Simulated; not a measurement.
Starting cell, SiS2 (space group I-42d):

```
CELL_PARAMETERS angstrom
     -5.37293     5.37293     8.61626
      0.00000     0.00000     8.61626
      0.00000     5.37293     0.00000
ATOMIC_POSITIONS crystal
  Si 0.00000 0.25000 0.50000
  Si 0.50000 0.25000 0.50000
  Si 0.00000 0.00000 0.00000
  Si 0.50000 0.00000 0.00000
  S  0.75000 0.12500 0.48298
  S  0.25000 0.12500 0.48298
  S  0.76702 0.35798 0.98298
  S  0.26702 0.35798 0.98298
  S  0.75000 0.62500 0.51702
  S  0.25000 0.62500 0.51702
  S  0.73298 0.89202 0.01702
  S  0.23298 0.89202 0.01702
```

A phonon eigenvector at M = (0.5, 0.5, 0.5) is frozen into this cell: atom i moves by Q times the vector below, so Q is the largest atomic displacement, in Å. The cell is held. It is one choice among 2 degenerate patterns. (q is in reciprocal vectors of the primitive cell; the cell shown is doubled to hold the pattern.)

```tsv
atom	x	y	z
Si1	0.127	-0.992	0.000
Si2	-0.127	0.992	0.000
Si3	0.127	0.992	0.000
Si4	-0.127	-0.992	0.000
S5	0.000	-0.528	0.000
S6	0.000	0.528	0.000
S7	0.208	0.000	0.000
S8	-0.208	0.000	0.000
S9	0.000	0.528	0.000
S10	0.000	-0.528	0.000
S11	-0.208	0.000	0.000
S12	0.208	0.000	0.000
```

All values below come from LDA (plane waves to 420 eV, PAW, scalar-relativistic). k mesh 9×9×9 (Γ-centred), Fermi-Dirac smearing 0.05 eV. The energy includes the smearing's −TS. Stress and pressure are positive under compression. SiS2 was relaxed with its symmetry unable to fall. This is one of several known forms of SiS2; the measured ambient cells at hand have space group No. 72. ΔE is measured from the undisplaced structure.

```csv
Q (Å),ΔE (eV/cell),P (GPa),−dE/dQ from forces (eV/Å)
-0.100,0.978,0.99,19.443
-0.083,0.680,0.69,16.257
-0.067,0.436,0.44,13.043
-0.050,0.245,0.24,9.803
-0.033,0.109,0.10,6.545
-0.017,0.027,0.02,3.276
0.000,0.000,-0.01,0.000
0.017,0.027,0.02,-3.276
0.033,0.109,0.10,-6.545
0.050,0.245,0.24,-9.803
0.067,0.436,0.44,-13.043
0.083,0.680,0.69,-16.257
0.100,0.978,0.99,-19.443
```

Derived quantities:

The energy at Q = 0.100 Å comes out as 978 meV/cell. Space group of the distorted cell: P222_1 (No. 17), lowered from I-42d. Symmetry of the curve: even: the same for both signs. Shape of the curve: a single well with its minimum at or next to zero displacement. Harmonic wavenumber from the curvature (finite differences): 590 cm⁻¹. Wavenumber by perturbation theory (DFPT, on another k mesh): 590 cm⁻¹.

The 13 points together took very roughly 18 core-minutes.

(A displaced cell: forces are minus the slopes of the energy, force constants its curvatures, and phonons follow from these.)
